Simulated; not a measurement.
TiAl (L1₀ or tetragonal B2), relaxed with PBE (plane waves, PAW): a = 2.822 Å, b = 2.822 Å, c = 4.077 Å, α = 90.00°, β = 90.00°, γ = 90.00°.

| Property | Value |
|---|---|
| ΔH_f (eV/atom) | -0.40 |
| B₀ by P(V) fit (GPa) | 113 |

Q: The same phase is relaxed and computed with r²SCAN in the same code. What are the cell and these values now?

A: a = b = 2.8100 Å, c = 4.0661 Å, α = β = γ = 90.00°.

ΔH_f (eV/atom): -0.45
B₀ by P(V) fit (GPa): 121

All cells were relaxed under the symmetry of their starts (and spin orders); stability against distortions was not tested throughout. Rows with no word on spin ran without spin polarisation.

Potentials: the later of the program's two PAW sets.

The program is a plane-wave DFT code.

Formation energies count from the lowest solids of the elements computed at the same level, not from gases.
